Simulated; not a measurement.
Q: MoS₂ (CdI2 type, P-3m1) is relaxed with plane-wave PAW PBE. What lattice parameters of the conventional cell result?

A: a = 3.195 Å, c = 6.923 Å.

Q: Give the free coordinates with the occupied sites.

A: In one choice of origin and axes:

```tsv
atom	site	symmetry	x	y	z
Mo	1a	-3m.	0.0000	0.0000	0.0000
S	2d	3m.	0.3333	0.6667	0.2286
```

Q: Is it a metal or does it have a gap at this level?

A: No gap at this level.

A made-up cell: these elements were put on the sites of a structure type; the Crystallography Open Database copy checked does not list it. It is not the phase usual at ambient conditions (space group No. 160, 194). The cell was relaxed with PBE under the symmetry of its start; whether a distortion lowers the energy is not shown. The run is not spin-polarised. A crystal of weakly bound layers computed without a dispersion correction: the cell and the soft elastic constants depend strongly on that. Scalar-relativistic: spin–orbit coupling is off unless named, which matters more the heavier the elements.

Potentials: the later of the program's two PAW sets.
